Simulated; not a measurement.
A run. Input:

Input:
```yaml
crystal:
  lattice:
    - [-2.0663342109, 2.0663342109, 4.9676778539]
    - [2.0663342109, -2.0663342109, 4.9676778539]
    - [2.0663342109, 2.0663342109, -4.9676778539]
  atoms:
    - { symbol: Y, position: [0.0, 0.0, 0.0] }
    - { symbol: Si, position: [0.6169633239, 0.6169633239, 0.0] }
    - { symbol: Si, position: [0.3830366761, 0.3830366761, 0.0] }
    - { symbol: Pd, position: [0.75, 0.25, 0.5] }
    - { symbol: Pd, position: [0.25, 0.75, 0.5] }
kpoints:
  mp_grid: { grid: [14, 14, 14] }
hamiltonian:
  xc: r2scan
  pseudopotentials: { kind: paw }
scf:
  occupations: { method: gaussian, width: 0.05 }
relax:
  f_tol: 0.01
  max_steps: 60
  cell: { stress_tol: 0.015 }
output: { eigenvalues: true }
```

Output (shortened):

```
Pseudopotential: Y, paw, valence charge 11
Pseudopotential: Si, paw, valence charge 4
Pseudopotential: Pd, paw, valence charge 18
Functional definition: r2SCAN
Crystal: 5 atoms, lattice volume = 84.843 Å³
Basis set: ecut = 500 eV, 2155 PW (Γ), exchange–correlation on 180×180×180 points (64 copies of the dense FFT grid, shifted against one another)
Bands: 33, of which v1, the nominal top of the filled ones, is band 28 counted from 1 (27 counted from 0)
Symmetry: 16 space group operations
Space group: I4/mmm (ITA 139), of the structure as read, at distance tolerance 4.4e-5 Å
k-points: 244 of 2744
SCF iter   1: F=—  HF=-19114.229174 eV  |F-HF|=—  |Δ(HF+E_count)|=         —  Δρ=1.26e-2  dr2=2.14e-1  dr2_τ=4.23e-2  ethr=1.77e-3  ⟨swp⟩=5.8  Hψ=33244  notcnv=0
preconditioner: auto → Kerker (q_TF=auto, 2.538 Å⁻¹)
SCF iter   2: F=—  HF=-19114.276813 eV  |F-HF|=—  |Δ(HF+E_count)|=   4.76e-2  Δρ=6.16e-3  dr2=3.30e-2  dr2_τ=3.22e-3  ethr=3.90e-4  ⟨swp⟩=2.1  Hψ=13077  notcnv=0  defer=264
SCF iter   3: F=—  HF=-19114.273038 eV  |F-HF|=—  |Δ(HF+E_count)|=   3.77e-3  Δρ=2.71e-3  dr2=1.23e-2  dr2_τ=3.26e-4  ethr=6.00e-5  ⟨swp⟩=3.0  Hψ=14662  notcnv=0  defer=264
SCF iter   4: F=—  HF=-19114.271363 eV  |F-HF|=—  |Δ(HF+E_count)|=   1.68e-3  Δρ=7.52e-4  dr2=4.28e-4  dr2_τ=4.44e-5  ethr=2.24e-5  ⟨swp⟩=2.3  Hψ=12363  notcnv=0  defer=264
SCF iter   5: F=—  HF=-19114.271448 eV  |F-HF|=—  |Δ(HF+E_count)|=   8.51e-5  Δρ=1.86e-4  dr2=5.64e-5  dr2_τ=2.42e-6  ethr=7.79e-7  ⟨swp⟩=2.3  Hψ=12023  notcnv=0  defer=264
SCF iter   6: F=—  HF=-19114.271540 eV  |F-HF|=—  |Δ(HF+E_count)|=   9.17e-5  Δρ=4.24e-5  dr2=9.04e-7  dr2_τ=5.21e-8  ethr=1.02e-7  ⟨swp⟩=2.0  Hψ=12567  notcnv=0  defer=264
SCF iter   7: F=-19114.271540 eV  HF=-19114.271540 eV  |F-HF|=4.11e-8  |Δ(HF+E_count)|=   7.18e-7  Δρ=9.45e-6  dr2=8.95e-8  dr2_τ=2.70e-9  ethr=1.82e-10  ⟨swp⟩=9.7  Hψ=37191  notcnv=0
SCF 1 converged in 7 iterations: F = -19114.271540 eV  dr2 = 8.95e-8
relax step   1: F+E_penalty+E_count = -19114.27154037 eV  Δ(F+E_penalty+E_count) = +0.000e0 eV  max|allowed force component| = 5.058e-3 eV/Å  Δτ_max = 0.0000 Å  P = -0.021 GPa  Ω = 84.843 Å³  (7 SCF iters, dr2 threshold 1.00e-7 eV, accepted)
Crystal: 5 atoms, lattice volume = 84.840 Å³
iter 1 solved again at ethr=5.67e-9 eV; its pass at ethr=3.10e-3 eV (dr2=3.12e-6 eV) is discarded
SCF iter   1: F=—  HF=-19114.271531 eV  |F-HF|=—  |Δ(HF+E_count)|=         —  Δρ=6.07e-5  dr2=2.00e-6  dr2_τ=2.15e-5  ethr=5.67e-9  ⟨swp⟩=3.3  Hψ=41416  notcnv=0
preconditioner: auto → Kerker (q_TF=auto, 2.538 Å⁻¹)
SCF iter   2: F=—  HF=-19114.271558 eV  |F-HF|=—  |Δ(HF+E_count)|=   2.72e-5  Δρ=4.05e-5  dr2=1.19e-6  dr2_τ=3.11e-8  ethr=3.63e-9  ⟨swp⟩=2.1  Hψ=14815  notcnv=0
SCF iter   3: F=—  HF=-19114.271558 eV  |F-HF|=—  |Δ(HF+E_count)|=   1.27e-7  Δρ=1.45e-5  dr2=1.86e-7  dr2_τ=2.03e-8  ethr=2.16e-9  ⟨swp⟩=2.0  Hψ=11112  notcnv=0
SCF iter   4: F=—  HF=-19114.271558 eV  |F-HF|=—  |Δ(HF+E_count)|=   5.05e-9  Δρ=6.79e-6  dr2=3.65e-8  dr2_τ=4.57e-9  ethr=3.39e-10  ⟨swp⟩=2.5  Hψ=13397  notcnv=0
SCF iter   5: F=-19114.271558 eV  HF=-19114.271558 eV  |F-HF|=1.14e-9  |Δ(HF+E_count)|=   1.39e-9  Δρ=4.26e-6  dr2=9.45e-9  dr2_τ=4.67e-10  ethr=2.32e-11  ⟨swp⟩=4.0  Hψ=26106  notcnv=0
SCF 2 converged in 5 iterations: F = -19114.271558 eV  dr2 = 9.45e-9
relax step   2: F+E_penalty+E_count = -19114.27155822 eV  Δ(F+E_penalty+E_count) = -1.784e-5 eV  max|allowed force component| = 3.386e-3 eV/Å  Δτ_max = 0.0005 Å  P = -0.005 GPa  Ω = 84.840 Å³  energy of the carried Pulay correction = +2.171e-6 eV  (5 SCF …
Crystal: 5 atoms, lattice volume = 84.840 Å³
iter 1 solved again at ethr=6.67e-8 eV; its pass at ethr=3.10e-3 eV (dr2=3.67e-5 eV) is discarded
SCF iter   1: F=—  HF=-19114.271480 eV  |F-HF|=—  |Δ(HF+E_count)|=         —  Δρ=5.32e-6  dr2=1.08e-8  dr2_τ=3.98e-9  ethr=6.67e-8  ⟨swp⟩=3.1  Hψ=54574  notcnv=0
preconditioner: auto → Kerker (q_TF=auto, 2.538 Å⁻¹)
SCF iter   2: F=—  HF=-19114.271556 eV  |F-HF|=—  |Δ(HF+E_count)|=   7.62e-5  Δρ=3.01e-6  dr2=5.01e-9  dr2_τ=5.44e-10  ethr=1.96e-11  ⟨swp⟩=2.3  Hψ=14862  notcnv=0
SCF iter   3: F=—  HF=-19114.271556 eV  |F-HF|=—  |Δ(HF+E_count)|=   1.35e-9  Δρ=8.73e-7  dr2=8.91e-10  dr2_τ=9.40e-11  ethr=9.11e-12  ⟨swp⟩=2.3  Hψ=9676  notcnv=0
SCF iter   4: F=—  HF=-19114.271556 eV  |F-HF|=—  |Δ(HF+E_count)|=  6.55e-11  Δρ=4.06e-7  dr2=1.93e-10  dr2_τ=1.33e-11  ethr=1.62e-12  ⟨swp⟩=2.0  Hψ=11551  notcnv=0
SCF iter   5: F=—  HF=-19114.271556 eV  |F-HF|=—  |Δ(HF+E_count)|=  3.27e-11  Δρ=1.34e-7  dr2=1.56e-11  dr2_τ=4.98e-12  ethr=1.00e-12  ⟨swp⟩=2.2  Hψ=10678  notcnv=0
SCF iter   6: F=-19114.271556 eV  HF=-19114.271556 eV  |F-HF|=0.00e0  |Δ(HF+E_count)|=  3.64e-12  Δρ=3.59e-8  dr2=1.49e-12  dr2_τ=7.62e-14  ethr=1.00e-12  ⟨swp⟩=5.0  Hψ=33097  notcnv=0
SCF 3 converged in 6 iterations: F = -19114.271556 eV  dr2 = 1.49e-12
relax step   3: F+E_penalty+E_count = -19114.27155616 eV  Δ(F+E_penalty+E_count) = +2.057e-6 eV  max|allowed force component| = 3.364e-3 eV/Å  Δτ_max = 0.0000 Å  P = -0.005 GPa  Ω = 84.840 Å³  stress off target by 9.79e-3 GPa  SCF on the basis re-selected at …
basis re-selected at this cell: Δ(F+E_penalty+E_count) = +2.057e-6 eV, ΔP =  0.000 GPa vs the last step
the relaxation is at rest under the 16 symmetry operations that the run kept from its start: a minimum is not shown …
SCF converged after 6 iterations
Free energy (F): -19114.271556 eV
Harris-Foulkes:  -19114.271556 eV  (|F-HF|=0.00e0)
Internal energy: -19114.268713 eV  (E = F + TS)
E sigma→0 (E₀):  -19114.270135 eV
Entropy (-TS):   -0.002843 eV (-0.569 meV/atom)
Fermi energy:    14.357135 eV
--- Per-component energies (eV) ---
  E_band       = -552.056669
  E_kinetic    = 1421.180858
  E_local      = -6009.270597  (includes V_loc(G=0)·N_el)
  E_nonlocal   = 529.275244
  E_hartree    = 2499.418346
  E_xc         = -596.563562
  E_vxc        = -795.716924  (∫ρ·V_xc dr)
  E_paw        = -11423.343046  (= ΣΔE_a)
  E_vpaw       = -748.122591  (= ΣTr[D̂ρ^β])
  E_aug_tail   = 0.000226  (compensation charges beyond the density's cutoff)
  E_vtau       = 51.760462  (kinetic-family band-sum trace: ∫τ·v_τ [+ j·A + Jᵃ·Aᵃ] dr)
  E_ewald      = -5533.755191
  E_core_change = -1.210993  (= ΣΔE_core)
  E_smearing   = -0.002843  (= −TS)
  E_closure    =  0.000000  (closes the sum)
  Σ components = -19114.271556   (vs F -19114.271556, Δ=0.00e0)
  [band-id]    e_kinetic+e_local+e_nonlocal+2·e_hartree+e_vxc+e_vpaw+e_augmentation_tail+e_vtau = -552.056629   (vs E_band -552.056669, Δ=3.93e-5)
--- Forces (eV/Å), atoms counted from 1 ---
  atom   1  Y      0.00000000     0.00000000     0.00000000
  atom   2  Si     0.00000000     0.00000000     0.00336392
  atom   3  Si     0.00000000     0.00000000    -0.00336392
  atom   4  Pd     0.00000000     0.00000000     0.00000000
  atom   5  Pd     0.00000000     0.00000000     0.00000000
  max |Σ_I F_I| component: 6.94e-18 eV/Å
--- Stress (GPa, compression-positive) ---
       -0.002386       0.000000       0.000000
        0.000000      -0.002386       0.000000
        0.000000       0.000000      -0.009788
  P = ⅓ Tr σ = -0.0049 GPa (-0.049 kbar)
--- Band table (eV; the first three rows and the last of 244) ---
  k-point 0: bands = ["-73.1860", "-73.1682", "-38.1346", "-38.1346", "-38.0872", "-38.0621", "-38.0213", "-38.0213", "-29.8124", "-9.1861", "-9.1149", "-9.1149", "3.0501", "6.3341", "7.7772", "9.0266", "9.0266", "9.1494", "10.9269", "10.9269", "10.9978", …
  k-point 1: bands = ["-73.1855", "-73.1686", "-38.1353", "-38.1285", "-38.0865", "-38.0628", "-38.0277", "-38.0208", "-29.8120", "-9.1853", "-9.1199", "-9.1185", "3.1351", "6.3615", "7.8623", "8.9058", "9.0812", "9.2472", "10.5143", "10.9026", "11.1968", …
  k-point 2: bands = ["-73.1843", "-73.1699", "-38.1373", "-38.1114", "-38.0847", "-38.0644", "-38.0455", "-38.0193", "-29.8109", "-9.1831", "-9.1335", "-9.1287", "3.3730", "6.4371", "8.0785", "8.7077", "9.2397", "9.4288", "10.1513", "10.7182", "11.1075", …
  k-point 243: bands = ["-73.1860", "-73.1682", "-38.1346", "-38.1346", "-38.0874", "-38.0620", "-38.0213", "-38.0213", "-29.8116", "-9.2001", "-9.1134", "-9.1134", "4.0411", "4.8254", "8.0039", "9.0468", "9.0468", "9.1839", "9.9049", "10.6025", "10.6713", …
--- Relaxed structure (2 steps of the walk, 2 accepted, 1 SCFs on fresh bases) ---
  F+E_penalty+E_count = -19114.27155616 eV   max|allowed force component| = 3.364e-3 eV/Å   (the final SCF, on the basis selected at the relaxed cell)
  cell:  # Å, volume = 84.8398 Å³
    - [-2.066829687350669, 2.066829687350669, 4.965126308796412]
    - [2.066829687350669, -2.066829687350669, 4.965126308796412]
    - [2.066829687350669, 2.066829687350669, -4.965126308796412]
  atoms:
    - { symbol: Y, position: [0.0, 0.0, 0.0] }
    - { symbol: Si, position: [0.6170145305571045, 0.6170145305571045, 0.0] }
    - { symbol: Si, position: [0.3829854694428953, 0.3829854694428953, 0.0] }
    - { symbol: Pd, position: [0.75, 0.25, 0.5] }
    - { symbol: Pd, position: [0.25, 0.75, 0.5] }
```

Cost: about 2.4 core-minutes (a rough figure) on shared cores.

The first step of the workflow began from a Materials Project structure, measured or hypothetical; the Crystallography Open Database files this formula in space group No. 139, but the cells were not matched. Its standing as an ambient phase is unchecked. The cell was relaxed with r²SCAN under the symmetry of its start; its stability against distortions is not shown here. The run is not spin-polarised. Spin–orbit coupling is left out wherever it is not named.

Potentials: the later of the program's two PAW sets.

The program is a plane-wave DFT code.
